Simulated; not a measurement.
**VBr$_{3}$ in the program, relaxation**

The command:

```bash
dft run input.yaml --threads 2 --pin off --max-ram 3584MiB --backend cpu --events-out ev --progress --plain --runs-dir out
```

input.yaml:

```yaml
crystal:
  lattice:
    - [3.20374, 5.549035, 0.0]
    - [-3.20374, 5.549035, 0.0]
    - [-3.20374, 1.849675, 6.160218]
  atoms:
    - { symbol: V, position: [0.3333, 0.3334, 0.9999] }
    - { symbol: V, position: [0.6667, 0.6666, 0.0001] }
    - { symbol: Br, position: [0.078, 0.1773, 0.234] }
    - { symbol: Br, position: [0.7447, 0.844, 0.234] }
    - { symbol: Br, position: [0.4113, 0.5107, 0.234] }
    - { symbol: Br, position: [0.922, 0.8227, 0.766] }
    - { symbol: Br, position: [0.2553, 0.156, 0.766] }
    - { symbol: Br, position: [0.5887, 0.4893, 0.766] }
  symmetry: { tolerance: 0.0003 }
kpoints:
  mp_grid: { grid: [4, 4, 4], shift: [0, 0, 0] }
magnetization:
  spin_polarized: false
scf:
  occupations: { method: gaussian, width: 0.0191 }
  lower_state_search: "off"
hamiltonian:
  pseudopotentials: { kind: paw }
  xc: pbe
basis:
  ecutwfc: 420
  fft_grid_basis: typed
relax:
  max_steps: 40
output:
  forces: true
  stress: true
  eigenvalues: true
  bader: true
  populations: true
  elf: true
  write_potential: true
  volumetric_format: npy
  dos:
    e_range: [-12, 8]
    de: 0.05
    projected: { site_lists: { Br: [Br], V: [V] } }
checkpoint:
  read: saved_state
```

Origin of the cell: a known structure type with other elements, at an estimated volume, so it need not be a known compound.

The saved state is a converged single point of the same cell.

Steps:

```
step  ΔF (meV/atom)  max force component (eV/Å)  SCF iterations  step was
   1            0.0                       0.418               8  accepted
   2          -15.9                       0.135               8  accepted
   3          -20.3                       0.086               8  accepted
   4          -20.7                       0.005               7  accepted
   5          -20.7                       0.005               4  accepted
```

Step 1, with forces in eV/Å:

```xyz
8
Lattice="3.204 5.549 0.000 -3.204 5.549 0.000 -3.204 1.850 6.160" Properties=species:S:1:pos:R:3:forces:R:3 pbc="T T T" step=1
V    -3.204    5.549    6.160    0.000    0.000   -0.010
V     0.000    7.399    0.001    0.000    0.000    0.010
Br   -1.068    1.849    1.441   -0.215    0.359   -0.230
Br   -1.068    9.249    1.441   -0.203   -0.366   -0.230
Br   -1.068    5.549    1.441    0.418    0.007   -0.230
Br   -2.136   11.098    4.719    0.215   -0.359    0.230
Br   -2.136    3.699    4.719    0.203    0.366    0.230
Br   -2.136    7.399    4.719   -0.418   -0.007    0.230
```

Step 2, with forces in eV/Å:

```xyz
8
Lattice="3.204 5.549 0.000 -3.204 5.549 0.000 -3.204 1.850 6.160" Properties=species:S:1:pos:R:3:forces:R:3 pbc="T T T" step=2
V    -3.204    5.549    6.160    0.000    0.000   -0.018
V     0.000    7.399    0.000    0.000    0.000    0.018
Br   -1.165    2.015    1.470    0.055   -0.111   -0.135
Br   -1.162    9.082    1.470    0.069    0.103   -0.135
Br   -0.877    5.551    1.470   -0.124    0.008   -0.135
Br   -2.039   10.933    4.690   -0.055    0.111    0.135
Br   -2.041    3.866    4.690   -0.069   -0.103    0.135
Br   -2.327    7.397    4.690    0.124   -0.008    0.135
```

Step 3, with forces in eV/Å:

```xyz
8
Lattice="3.204 5.549 0.000 -3.204 5.549 0.000 -3.204 1.850 6.160" Properties=species:S:1:pos:R:3:forces:R:3 pbc="T T T" step=3
V    -3.204    5.549    6.160    0.000    0.000   -0.003
V     0.000    7.399    0.001    0.000    0.000    0.003
Br   -1.138    1.967    1.427    0.023   -0.033    0.086
Br   -1.135    9.128    1.427    0.017    0.037    0.086
Br   -0.931    5.551    1.427   -0.040   -0.004    0.086
Br   -2.065   10.980    4.733   -0.023    0.033   -0.086
Br   -2.069    3.819    4.733   -0.017   -0.037   -0.086
Br   -2.273    7.396    4.733    0.040    0.004   -0.086
```

Step 5, with forces in eV/Å:

```xyz
8
Lattice="3.204 5.549 0.000 -3.204 5.549 0.000 -3.204 1.850 6.160" Properties=species:S:1:pos:R:3:forces:R:3 pbc="T T T" step=5
V    -3.204    5.549    6.159    0.000    0.000   -0.004
V     0.000    7.399    0.001    0.000    0.000    0.004
Br   -1.134    1.960    1.438   -0.003    0.004   -0.005
Br   -1.131    9.136    1.438   -0.001   -0.005   -0.005
Br   -0.939    5.551    1.438    0.005    0.001   -0.005
Br   -2.070   10.987    4.723    0.003   -0.004    0.005
Br   -2.073    3.811    4.723    0.001    0.005    0.005
Br   -2.264    7.397    4.723   -0.005   -0.001    0.005
```

```yaml
Free_energy_lowered_by: 20.7 meV/atom
Final_pressure: -0.03 GPa
Relaxation_steps_listed: 5
```

Caveats: no spin polarisation, so a magnetic state may lie lower; the SCF threshold is looser than advised for a stress; the k mesh is coarse if the cell is a metal; the relaxation held the start's symmetry, so the end may be a saddle point.

The run took 49 s of wall time on 2 CPU thread(s) of a shared host, from a saved density.
